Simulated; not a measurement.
**AcSb (PtS-type structure)**

Computed with an electronic-structure code (plane waves, PAW, 600 eV cutoff): PBE, scalar-relativistic, no spin polarisation, Γ-centred 6×6×6 mesh, 0.05 eV Gaussian smearing. The datasets are the program's generated set soft_2.

```yaml
crystal:
  lattice:
    - [5.75502, 0.00000, 0.00000]
    - [0.00000, 5.75502, 0.00000]
    - [0.00000, 0.00000, 6.45380]
  atoms:
    - { symbol: Ac, position: [0.00000, 0.50000, 0.00000] }
    - { symbol: Ac, position: [0.50000, 0.00000, 0.50000] }
    - { symbol: Sb, position: [0.00000, 0.00000, 0.25000] }
    - { symbol: Sb, position: [0.00000, 0.00000, 0.75000] }
```

This is a trial structure made by placing the elements on a prototype's sites, so it needn't be the stable form.

The run above is the reference. The same cell was run again with other input settings; several of them aren't fit for production, so the rows show the settings' effect and aren't properties of the material.

| keys changed | outcome | ΔE (meV/atom) | P (GPa) | gap on the mesh (eV) | cell moment (μB) | largest force component (eV/Å) | SCF iterations | rough core-seconds | new warnings |
| --- | --- | --- | --- | --- | --- | --- | --- | --- | --- |
| none (reference) | converged | 0.0 | 0.0 | metal | – | 0.000 | – | – | – |
| hamiltonian.xc: "pbe" → "rpbe"; hamiltonian.dispersion: "d4" | converged | – | -6.2 | metal | – | 0.000 | 10 | 30 | dispersion switch in reach |
| hamiltonian.hubbard: {"sites": [{"species": "Ac", "l": "f", "u_eff": 2.0}], "double_counting": "amf"} | converged | – | 0.0 | metal | – | 0.000 | 10 | 40 | filled band counts differ across k points |
| hamiltonian.hubbard: {"sites": [{"species": "Ac", "l": "f", "u_eff": 4.0}], "double_counting": "fll"}; scf.n_extra_bands: 2 | converged | – | 0.9 | metal | – | 0.000 | 9 | 40 | filled band counts differ across k points |
| scf.mixing.preconditioner: "resta"; kpoints.mp_grid.grid: [6, 6, 6] → [2, 2, 2] | converged | 140.9 | 0.7 | metal | – | 0.000 | 13 | 7 | – |
| scf.lower_state_search: "standard" | converged | 0.0 | 0.0 | metal | – | 0.000 | 10 | 30 | – |
| scf.mixing.algorithm: "msr1"; scf.mixing.beta: 0.5; basis.xc_grid: 1 | converged | 0.0 | 0.0 | metal | – | 0.000 | 8 | 28 | – |

These changes also left energy (to 0.1 meV/atom), pressure, gap, moment and forces as in the reference: basis.ecutrho_ratio: 5 → 8; scf.n_extra_bands: 8 | scf.convergence.dr2_threshold: 1e-08.

ΔE is the energy with the smearing extrapolated to zero. It is left out where the change alters the Hamiltonian or the spin treatment. The varied runs start from atomic densities (corrected by the program's trained start where that serves), with the default search for lower states unless a row changes it.

(1) What happens with these changes: accuracy: "medium"; scf.mixing.algorithm: "broyden"; scf.mixing.beta: 0.7; scf.mixing.ndim: 16; hamiltonian.pseudopotentials: {"kind": "nc", "accuracy": "standard"}?

Answer:

(1) outcome converged, P (GPa) -0.1, gap on the mesh (eV) metal, largest force component (eV/Å) 0.000, SCF iterations 9, rough core-seconds 40, new warnings cutoff below recommended.

Other pseudopotential files need their own cutoff; where it is too low, pressure and moments show the cutoff and not the files.

The pair part of a dispersion correction pulls inward (a three-body part mostly pushes out), and in metals and ionic crystals with large ions it often overbinds.

Of the reference: For elements this heavy, spin–orbit coupling would shift levels and gaps; it isn't included here.

Hardware for the timed runs behind this: 2 threads of Intel Xeon Platinum 8488C (Sapphire Rapids). The hosts were shared with other jobs. The program was a development build.
